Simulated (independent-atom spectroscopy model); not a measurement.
Model calculation of the refractive index n = 1 − δ + i β from Henke atomic scattering factors, independent atoms; the tables cover 30 eV to 30 keV.

The intended calculation: BN, density 2.1 g/cm³, photon energy 2984.3 eV.

Problem. This was typed. What does the program do?

```yaml
formula: BN
density: -2.1   # g/cm3
photon_energy: 2984.3   # eV
```

Solution. It refuses the input: density must be positive. The density has a minus sign. The sound input gives δ = 4.815e-05 and β = 7.108e-07.
